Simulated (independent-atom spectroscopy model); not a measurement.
**X-ray reflectivity of Sn / W / CeO₂ / InP**

Model calculation of the specular X-ray reflectivity by Parratt recursion with Névot-Croce roughness and Henke factors; no beam divergence or background; θ is the grazing angle of incidence, not 2θ. Photon energy 10000 eV; layers from the top.

```csv
layer,density (g/cm³),thickness (nm),roughness of its top (nm)
Sn,6.27,5.12,0.17
W,16.54,2.42,0.12
CeO₂,6.59,9,0.58
InP,4.81,substrate,0.7
```

(θ (°), log₁₀ R): (0.100, -0.02), (0.150, -0.04), (0.200, -0.06), (0.250, -0.11), (0.300, -0.26), (0.350, -0.64), (0.400, -1.13), (0.450, -1.57), (0.500, -1.96), (0.550, -1.92), (0.600, -1.82), (0.650, -1.83), (0.700, -1.88), (0.750, -1.93), (0.800, -2.03), (0.850, -2.24), (0.900, -2.58), (0.950, -3.03), (1.000, -3.57), (1.050, -3.91), (1.100, -3.67), (1.150, -3.42), (1.200, -3.32), (1.250, -3.35), (1.300, -3.43), (1.350, -3.50), (1.400, -3.56), (1.450, -3.66), (1.500, -3.80), (1.550, -3.97), (1.600, -4.13), (1.650, -4.37), (1.700, -4.77), (1.750, -5.59), (1.800, -5.49), (1.850, -4.83), (1.900, -4.49), (1.950, -4.29), (2.000, -4.18), (2.050, -4.14), (2.100, -4.17), (2.150, -4.24), (2.200, -4.36), (2.250, -4.54), (2.300, -4.79), (2.350, -5.16), (2.400, -5.72), (2.450, -6.03), (2.500, -5.55), (2.550, -5.19)

The reflectivity stays below one half from 0.35° on. Away from its ends the grid shows 4 minima deeper than 0.02 in log₁₀ R, and log₁₀ R is -5.2 at 2.55°.
